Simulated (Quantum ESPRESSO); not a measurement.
```xyz
10
Lattice="0.0000 4.0076 4.0076 4.0076 0.0000 4.0076 4.0076 4.0076 0.0000" Properties=species:S:1:pos:R:3 pbc="T T T"
K      0.0000     0.0000     0.0000
Na     4.0076     4.0076     4.0076
Mg     2.0038     2.0038     2.0038
Mg     6.0113     6.0113     6.0113
F      2.0038     2.0038     4.0076
F      2.0038     2.0038     0.0000
F      4.0076     2.0038     2.0038
F      0.0000     2.0038     2.0038
F      2.0038     4.0076     2.0038
F      2.0038     0.0000     2.0038
```
The cell comes from the Materials Project (a computed structure). It is KNaMg2F6 in Fm-3m; whether this form has been observed was not checked. Stability against distortions was not tested.

A lattice sum over point charges, one formal value an element (K +1, Na +1, Mg +2, F -1), with no Sternheimer factor, costs far less than a self-consistent run. Taken along the main axis of each site's self-consistent tensor, it gives:

| site | V along that axis, point charges (a.u.) |
|---|---|
| F (atoms 5, 6, 7, 8, 9, 10) | 0.099 |

Problem. How do the values of a PBE PAW density (pw.x of a modified build of Quantum ESPRESSO, JTH datasets) with the all-electron reconstruction of Petrilli and co-workers compare?

Solution. 
| site | Vzz, PAW (a.u.) | PAW over point charges |
|---|---|---|
| F | 0.434 | 4.4 |
  Cores are frozen. Against all-electron runs on small test molecules, this scheme's |Vzz| missed by −6 to +4 % (−29 % in KF) on F.
